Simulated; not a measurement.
A run. Input:

Input:
```yaml
crystal:
  lattice:
    - [0.0, 3.393, 3.393]
    - [3.393, 0.0, 3.393]
    - [3.393, 3.393, 0.0]
  atoms:
    - { symbol: In, position: [0.5, 0.5, 0.5] }
    - { symbol: In, position: [0.75, 0.75, 0.75] }
    - { symbol: Li, position: [0.0, 0.0, 0.0] }
    - { symbol: Li, position: [0.25, 0.25, 0.25] }
kpoints:
  mp_grid: { grid: [9, 9, 9] }
hamiltonian:
  xc: r2scan
  pseudopotentials: { kind: paw }
scf:
  occupations: { method: gaussian, width: 0.1 }
relax:
  f_tol: 0.02
  max_steps: 150
  cell: {}
output: { eigenvalues: true }
```

Output (shortened):

```
Pseudopotential: In, paw, valence charge 13
Pseudopotential: Li, paw, valence charge 3
Functional definition: r2SCAN
Crystal: 4 atoms, lattice volume = 78.123 Å³
Basis set: ecut = 500 eV, 1989 PW (Γ), exchange–correlation on 144×144×144 points (64 copies of the dense FFT grid, shifted against one another)
Bands: 20, of which v1, the nominal top of the filled ones, is band 16 counted from 1 (15 counted from 0)
Symmetry: 48 space group operations
Space group: Fd-3m (ITA 227), of the structure as read, at distance tolerance 4.3e-5 Å
k-points: 35 of 729
SCF iter   1: F=—  HF=-11635.289916 eV  |F-HF|=—  |Δ(HF+E_count)|=         —  Δρ=6.35e-3  dr2=2.30e-2  dr2_τ=1.24e-2  ethr=1.77e-3  ⟨swp⟩=5.3  Hψ=3504  notcnv=0
preconditioner: auto → Kerker (q_TF=auto, 2.351 Å⁻¹)
SCF iter   2: F=—  HF=-11635.326386 eV  |F-HF|=—  |Δ(HF+E_count)|=   3.65e-2  Δρ=2.50e-3  dr2=6.13e-3  dr2_τ=1.44e-4  ethr=7.20e-5  ⟨swp⟩=2.0  Hψ=1677  notcnv=0  defer=3
SCF iter   3: F=—  HF=-11635.326268 eV  |F-HF|=—  |Δ(HF+E_count)|=   1.18e-4  Δρ=8.28e-4  dr2=1.41e-3  dr2_τ=1.24e-5  ethr=1.92e-5  ⟨swp⟩=2.9  Hψ=1186  notcnv=0  defer=3
SCF iter   4: F=—  HF=-11635.326356 eV  |F-HF|=—  |Δ(HF+E_count)|=   8.81e-5  Δρ=3.29e-4  dr2=1.75e-4  dr2_τ=1.25e-6  ethr=4.42e-6  ⟨swp⟩=2.0  Hψ=846  notcnv=0  defer=3
SCF iter   5: F=—  HF=-11635.326369 eV  |F-HF|=—  |Δ(HF+E_count)|=   1.36e-5  Δρ=6.05e-5  dr2=1.03e-6  dr2_τ=1.65e-7  ethr=5.47e-7  ⟨swp⟩=2.1  Hψ=883  notcnv=0  defer=3
SCF iter   6: F=—  HF=-11635.326369 eV  |F-HF|=—  |Δ(HF+E_count)|=   8.12e-9  Δρ=1.49e-5  dr2=2.66e-7  dr2_τ=5.69e-9  ethr=3.13e-10  ⟨swp⟩=7.2  Hψ=3614  notcnv=0
SCF iter   7: F=-11635.326370 eV  HF=-11635.326370 eV  |F-HF|=8.53e-9  |Δ(HF+E_count)|=   2.26e-7  Δρ=2.41e-6  dr2=4.65e-9  dr2_τ=5.79e-11  ethr=3.13e-10  ⟨swp⟩=6.0  Hψ=2768  notcnv=0
SCF 1 converged in 7 iterations: F = -11635.326370 eV  dr2 = 4.65e-9
relax step   1: F+E_penalty+E_count = -11635.32636954 eV  Δ(F+E_penalty+E_count) = +0.000e0 eV  max|allowed force component| = 1.793e-17 eV/Å  Δτ_max = 0.0000 Å  P = +0.684 GPa  Ω = 78.123 Å³  (7 SCF iters, dr2 threshold 1.00e-7 eV, accepted)
Crystal: 4 atoms, lattice volume = 80.064 Å³
Basis set: ecut = 500 eV, 2085 PW (Γ), exchange–correlation on 144×144×144 points (64 copies of the dense FFT grid, shifted against one another)
iter 1 solved again at ethr=1.30e-6 eV; its pass at ethr=3.10e-3 eV (dr2=4.15e-4 eV) is discarded
SCF iter   1: F=—  HF=-11635.312577 eV  |F-HF|=—  |Δ(HF+E_count)|=         —  Δρ=6.11e-4  dr2=4.95e-4  dr2_τ=5.65e-3  ethr=1.30e-6  ⟨swp⟩=1.9  Hψ=4211  notcnv=0
preconditioner: auto → Kerker (q_TF=auto, 2.342 Å⁻¹)
SCF iter   2: F=—  HF=-11635.328505 eV  |F-HF|=—  |Δ(HF+E_count)|=   1.59e-2  Δρ=5.82e-4  dr2=3.43e-4  dr2_τ=2.31e-6  ethr=1.30e-6  ⟨swp⟩=2.0  Hψ=1266  notcnv=0
SCF iter   3: F=—  HF=-11635.328483 eV  |F-HF|=—  |Δ(HF+E_count)|=   2.18e-5  Δρ=3.01e-4  dr2=9.57e-5  dr2_τ=6.39e-7  ethr=1.07e-6  ⟨swp⟩=1.2  Hψ=722  notcnv=0
SCF iter   4: F=—  HF=-11635.328476 eV  |F-HF|=—  |Δ(HF+E_count)|=   7.90e-6  Δρ=3.92e-5  dr2=2.98e-6  dr2_τ=4.46e-8  ethr=2.99e-7  ⟨swp⟩=2.0  Hψ=839  notcnv=0
SCF iter   5: F=-11635.328476 eV  HF=-11635.328476 eV  |F-HF|=8.06e-8  |Δ(HF+E_count)|=   1.48e-7  Δρ=1.47e-5  dr2=2.01e-7  dr2_τ=2.69e-9  ethr=1.25e-9  ⟨swp⟩=4.3  Hψ=3406  notcnv=0
SCF 2 converged in 5 iterations: F = -11635.328476 eV  dr2 = 2.01e-7
relax step   2: F+E_penalty+E_count = -11635.32847582 eV  Δ(F+E_penalty+E_count) = -2.106e-3 eV  max|allowed force component| = 6.592e-17 eV/Å  Δτ_max = 0.0000 Å  P = -0.291 GPa  Ω = 80.064 Å³  energy of the carried Pulay correction = -1.166e-4 eV  (5 SCF …
Crystal: 4 atoms, lattice volume = 79.475 Å³
iter 1 solved again at ethr=6.55e-8 eV; its pass at ethr=3.10e-3 eV (dr2=2.10e-5 eV) is discarded
SCF iter   1: F=—  HF=-11635.327714 eV  |F-HF|=—  |Δ(HF+E_count)|=         —  Δρ=1.88e-4  dr2=4.57e-5  dr2_τ=5.00e-4  ethr=6.55e-8  ⟨swp⟩=3.0  Hψ=3984  notcnv=0
preconditioner: auto → Kerker (q_TF=auto, 2.344 Å⁻¹)
SCF iter   2: F=—  HF=-11635.329071 eV  |F-HF|=—  |Δ(HF+E_count)|=   1.36e-3  Δρ=1.80e-4  dr2=3.04e-5  dr2_τ=2.19e-7  ethr=6.55e-8  ⟨swp⟩=2.2  Hψ=1276  notcnv=0
SCF iter   3: F=—  HF=-11635.329071 eV  |F-HF|=—  |Δ(HF+E_count)|=   3.51e-7  Δρ=9.31e-5  dr2=7.82e-6  dr2_τ=6.64e-8  ethr=6.55e-8  ⟨swp⟩=2.7  Hψ=1117  notcnv=0
SCF iter   4: F=—  HF=-11635.329071 eV  |F-HF|=—  |Δ(HF+E_count)|=   2.27e-7  Δρ=1.48e-5  dr2=3.63e-7  dr2_τ=3.87e-9  ethr=1.83e-8  ⟨swp⟩=2.0  Hψ=851  notcnv=0
SCF iter   5: F=-11635.329071 eV  HF=-11635.329071 eV  |F-HF|=7.18e-9  |Δ(HF+E_count)|=   6.16e-9  Δρ=3.98e-6  dr2=1.33e-8  dr2_τ=2.81e-10  ethr=4.93e-10  ⟨swp⟩=6.1  Hψ=2938  notcnv=0
SCF 3 converged in 5 iterations: F = -11635.329071 eV  dr2 = 1.33e-8
relax step   3: F+E_penalty+E_count = -11635.32907054 eV  Δ(F+E_penalty+E_count) = -5.947e-4 eV  max|allowed force component| = 7.112e-17 eV/Å  Δτ_max = 0.0000 Å  P = -0.012 GPa  Ω = 79.475 Å³  energy of the carried Pulay correction = -8.151e-5 eV  (5 SCF …
Crystal: 4 atoms, lattice volume = 79.475 Å³
iter 1 solved again at ethr=1.35e-7 eV; its pass at ethr=3.10e-3 eV (dr2=4.33e-5 eV) is discarded
SCF iter   1: F=—  HF=-11635.329026 eV  |F-HF|=—  |Δ(HF+E_count)|=         —  Δρ=9.01e-5  dr2=1.80e-7  dr2_τ=9.68e-8  ethr=1.35e-7  ⟨swp⟩=2.9  Hψ=5115  notcnv=0
preconditioner: auto → Kerker (q_TF=auto, 2.344 Å⁻¹)
SCF iter   2: F=—  HF=-11635.329122 eV  |F-HF|=—  |Δ(HF+E_count)|=   9.66e-5  Δρ=4.54e-5  dr2=4.11e-8  dr2_τ=3.54e-7  ethr=5.62e-10  ⟨swp⟩=2.0  Hψ=1266  notcnv=0
SCF iter   3: F=—  HF=-11635.329159 eV  |F-HF|=—  |Δ(HF+E_count)|=   3.67e-5  Δρ=4.52e-6  dr2=1.84e-9  dr2_τ=3.19e-9  ethr=1.29e-10  ⟨swp⟩=2.0  Hψ=1265  notcnv=0
SCF iter   4: F=—  HF=-11635.329159 eV  |F-HF|=—  |Δ(HF+E_count)|=   3.20e-7  Δρ=9.29e-7  dr2=4.92e-10  dr2_τ=4.89e-11  ethr=5.76e-12  ⟨swp⟩=2.0  Hψ=1265  notcnv=0
SCF iter   5: F=—  HF=-11635.329159 eV  |F-HF|=—  |Δ(HF+E_count)|=   5.84e-9  Δρ=2.67e-7  dr2=1.01e-10  dr2_τ=2.01e-12  ethr=1.54e-12  ⟨swp⟩=2.0  Hψ=845  notcnv=0
SCF iter   6: F=-11635.329159 eV  HF=-11635.329159 eV  |F-HF|=1.09e-11  |Δ(HF+E_count)|=  2.89e-10  Δρ=9.23e-8  dr2=2.04e-11  dr2_τ=1.88e-13  ethr=1.00e-12  ⟨swp⟩=5.1  Hψ=2203  notcnv=0
SCF 4 converged in 6 iterations: F = -11635.329159 eV  dr2 = 2.04e-11
relax step   4: F+E_penalty+E_count = -11635.32915937 eV  Δ(F+E_penalty+E_count) = -8.883e-5 eV  max|allowed force component| = 7.821e-17 eV/Å  Δτ_max = 0.0000 Å  P = -0.010 GPa  Ω = 79.475 Å³  stress off target by 9.63e-3 GPa  SCF on the basis re-selected at …
basis re-selected at this cell: Δ(F+E_penalty+E_count) = -8.883e-5 eV, ΔP = +0.002 GPa vs the last step
the relaxation is at rest under the 48 symmetry operations that the run kept from its start: a minimum is not shown …
SCF converged after 6 iterations
Free energy (F): -11635.329159 eV
Harris-Foulkes:  -11635.329159 eV  (|F-HF|=1.09e-11)
Internal energy: -11635.324242 eV  (E = F + TS)
E sigma→0 (E₀):  -11635.326701 eV
Entropy (-TS):   -0.004918 eV (-1.229 meV/atom)
Fermi energy:    8.478933 eV
--- Per-component energies (eV) ---
  E_band       = -277.261231
  E_kinetic    = 530.267798
  E_local      = -2739.415742  (includes V_loc(G=0)·N_el)
  E_nonlocal   = 666.064788
  E_hartree    = 1074.540037
  E_xc         = -423.615435
  E_vxc        = -245.355939  (∫ρ·V_xc dr)
  E_paw        = -8410.741603  (= ΣΔE_a)
  E_vpaw       = -655.218062  (= ΣTr[D̂ρ^β])
  E_aug_tail   = -0.000206  (compensation charges beyond the density's cutoff)
  E_vtau       = 17.315866  (kinetic-family band-sum trace: ∫τ·v_τ [+ j·A + Jᵃ·Aᵃ] dr)
  E_ewald      = -2334.354971
  E_core_change = 1.931092  (= ΣΔE_core)
  E_smearing   = -0.004918  (= −TS)
  E_closure    =  0.000000  (closes the sum)
  Σ components = -11635.329159   (vs F -11635.329159, Δ=0.00e0)
  [band-id]    e_kinetic+e_local+e_nonlocal+2·e_hartree+e_vxc+e_vpaw+e_augmentation_tail+e_vtau = -277.261423   (vs E_band -277.261231, Δ=-1.92e-4)
--- Forces (eV/Å), atoms counted from 1 ---
  atom   1  In     0.00000000     0.00000000     0.00000000
  atom   2  In     0.00000000     0.00000000     0.00000000
  atom   3  Li     0.00000000     0.00000000     0.00000000
  atom   4  Li     0.00000000     0.00000000     0.00000000
  max |Σ_I F_I| component: 1.02e-16 eV/Å
--- Stress (GPa, compression-positive) ---
       -0.009627       0.000000       0.000000
        0.000000      -0.009627       0.000000
        0.000000       0.000000      -0.009627
  P = ⅓ Tr σ = -0.0096 GPa (-0.096 kbar)
--- Band table (eV; the first three rows and the last of 35) ---
  k-point 0: bands = ["-40.9618", "-40.9452", "-7.4903", "-7.4903", "-7.4903", "-7.4438", "-7.4438", "-7.0789", "-7.0789", "-7.0789", "-7.0088", "-7.0088", "-1.3843", "9.0039", "9.0039", "9.0039", "9.1995", "9.4253", "9.4253", "9.4253"]
  k-point 1: bands = ["-40.9614", "-40.9455", "-7.5059", "-7.5059", "-7.4874", "-7.4228", "-7.4228", "-7.0874", "-7.0874", "-7.0828", "-7.0026", "-7.0026", "-1.2685", "7.1138", "8.4639", "8.4639", "9.1680", "10.0483", "10.0483", "11.2204"]
  k-point 2: bands = ["-40.9604", "-40.9466", "-7.5233", "-7.5233", "-7.4806", "-7.3937", "-7.3937", "-7.1009", "-7.1009", "-7.0922", "-6.9931", "-6.9931", "-0.9270", "5.2776", "7.9446", "7.9446", "8.9013", "10.2710", "10.2710", "12.0545"]
  k-point 34: bands = ["-40.9545", "-40.9523", "-7.5781", "-7.5716", "-7.3749", "-7.3121", "-7.2739", "-7.2087", "-7.2071", "-7.1505", "-6.9410", "-6.9338", "1.3447", "2.2604", "4.6797", "5.1589", "10.2379", "10.5369", "11.5332", "12.6429"]
--- Relaxed structure (3 steps of the walk, 3 accepted, 1 SCFs on fresh bases) ---
  F+E_penalty+E_count = -11635.32915937 eV   max|allowed force component| = 7.821e-17 eV/Å   (the final SCF, on the basis selected at the relaxed cell)
  cell:  # Å, volume = 79.4752 Å³
    - [0.0, 3.412456794666843, 3.412456794666843]
    - [3.412456794666843, 0.0, 3.412456794666843]
    - [3.412456794666843, 3.412456794666843, 0.0]
  atoms:
    - { symbol: In, position: [0.5, 0.5, 0.5] }
    - { symbol: In, position: [0.7499999999999999, 0.7499999999999999, 0.7499999999999999] }
    - { symbol: Li, position: [0.0, 0.0, 0.0] }
    - { symbol: Li, position: [0.25, 0.25, 0.25] }
```

Cost: around 30 core-seconds (rough) on shared cores.

The workflow started from an entry of the Crystallography Open Database (COD). Whether it is the stable phase at ambient conditions was not checked. The cell was relaxed with r²SCAN under the symmetry of its start; its stability against distortions is not shown here. Scalar-relativistic: spin–orbit coupling is off unless named, which matters more the heavier the elements.

Potentials: the later of the program's two PAW sets.

The program is a plane-wave DFT code.
